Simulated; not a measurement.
The relaxed structure here is a generated cell of PbSe: the first start was made by placing the elements on the sites of a structure type, and the end was not matched to a known phase here, so it may be hypothetical. Known forms of PbSe include space group No. 225.

The end point of a relaxation of PbSe. Space group Pmm2 (No. 25). Calculation: PBEsol (plane waves to 420 eV, PAW, scalar-relativistic).

Space group Pmm2 (No. 25); a = 4.1836 Å, b = 12.1897 Å, c = 4.3352 Å, α = 90.00°, β = 90.00°, γ = 90.00°

| atom | site | symmetry | x | y | z |
|---|---|---|---|---|---|
| Se | 2h | m.. | 0.5000 | 0.2804 | 0.6150 |
| Se | 1c | mm2 | 0.5000 | 0.0000 | 0.2273 |
| Se | 1d | mm2 | 0.5000 | 0.5000 | 0.5834 |
| Pb | 2g | m.. | 0.0000 | 0.2340 | 0.0859 |
| Pb | 1a | mm2 | 0.0000 | 0.0000 | 0.6841 |
| Pb | 1b | mm2 | 0.0000 | 0.5000 | 0.1032 |

Volume per atom: 27.64 Å³
Density: 8.60 g/cm³
Band gap: no gap (metallic)
Density of states at the Fermi level: about 0.16 states/eV/atom (0.05 eV Fermi–Dirac broadening, 11×4×11 k-mesh)
Shortest distances: Se–Se 2.68 Å; Pb–Se 2.88 Å; Pb–Pb 3.24 Å
k-mesh: 11×4×11

Band energies at high-symmetry points (eV from the Fermi level; labels of this space group; no spin-orbit coupling), from −5 eV up to 4.7 eV:

| point | energies |
|---|---|
| Γ | -4.94 -3.78 -3.49 -2.96 -2.77 -2.62 -2.45 -2.37 -1.98 -1.75 -1.59 0.26 1.26 2.22 2.66 3.52 3.73 4.35 4.45 4.56 4.57 |
| X | -4.65 -2.60 -2.40 -2.06 -2.00 -1.57 -1.55 -1.53 -0.85 -0.76 -0.39 -0.26 -0.06 0.85 1.11 1.37 1.60 1.62 1.74 1.83 2.06 2.61 3.07 |
| S | -4.54 -2.91 -2.56 -1.71 -1.66 -1.64 -1.32 -1.14 -1.08 -0.66 -0.61 -0.03 0.07 0.22 0.34 1.04 1.06 1.27 2.09 2.40 2.47 2.59 |
| Y | -4.79 -3.80 -3.46 -3.11 -2.97 -2.83 -2.38 -2.11 -2.03 -1.77 -0.85 -0.15 1.35 1.37 3.49 3.60 3.90 4.18 4.37 4.43 |
| Z | -4.70 -2.76 -2.43 -1.77 -1.54 -1.46 -1.43 -1.40 -0.81 -0.70 -0.25 -0.20 0.27 0.45 1.13 1.31 2.01 2.03 2.14 2.16 2.77 3.01 3.22 |
| U | -4.48 -4.40 -4.36 -4.22 -4.18 -3.44 -3.38 -1.41 -1.20 -0.97 0.73 1.49 2.59 4.22 4.23 4.36 4.60 |
| R | -4.78 -4.46 -4.04 -4.01 -3.87 -3.75 -3.68 -1.81 -0.95 -0.06 0.41 1.69 1.86 3.52 3.66 4.65 |
| T | -4.50 -2.78 -2.42 -2.04 -2.02 -1.51 -1.39 -1.18 -0.79 -0.21 -0.21 0.08 0.16 0.76 0.87 1.27 1.34 1.82 2.20 2.57 2.75 2.80 3.80 |

No spin polarisation in the result.

The run could not lose the symmetry of its start: the end is stationary, and may be a saddle point rather than a minimum.

It was reached from a disturbed copy of a Pmma (No. 51) cell, against which it lies -0.05 eV/atom.
